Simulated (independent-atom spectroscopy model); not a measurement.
# MgMn₂Fe₂P₄O₁₆: ion backscattering

Material: MgMn₂Fe₂P₄O₁₆, density 3.432 g/cm³ (from a DFT-relaxed cell). Calculated for a thin film: kinematic factor at the mean atomic weight, Rutherford cross section in the laboratory frame with L'Ecuyer screening, area = atoms × cross section. Energy loss, isotope splitting and nuclear resonances are left out, resolution is ideal, and atoms about as light as the ion give no peak.

Conditions: 0.3 MeV ¹H ions, scattering angle 165°.

```
energy (keV)  assignment  relative intensity  kinematic factor  cross section (b/sr)
       234.1           O                76.0            0.7805                 0.944
       254.9          Mg                10.7            0.8496                  2.13
       264.0           P                66.9            0.8799                  3.33
       279.1          Mn                92.5            0.9304                  9.19
       279.5          Fe               100.0            0.9315                  9.94
```
